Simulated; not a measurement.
La: a form to analyse

Data:

```
CELL_PARAMETERS angstrom
      0.00000     3.28098     3.28098
      3.28098     0.00000     3.28098
      3.28098     3.28098     0.00000
ATOMIC_POSITIONS crystal
  La 0.50000 0.50000 0.50000
  La 0.75000 0.75000 0.75000
```

Reduce this cell to its standard setting and name the space group.

Cubic, point group m-3m, Pearson symbol cF8, diamond structure; the primitive cell holds 2 atoms. Sites, in one of the equivalent choices of origin:

Space group Fd-3m, origin choice 1 (No. 227); a = b = c = 6.5620 Å, α = β = γ = 90.00°

```
atom  site  symmetry       x       y       z
----  ----  --------  ------  ------  ------
La      8a      -43m  0.0000  0.0000  0.0000
```

Relaxed structure: PBEsol, not spin-polarised, no dispersion term. The cell is a decorated prototype, which may or may not be a known phase. Worked out with spglib and pymatgen to 0.01 Å.
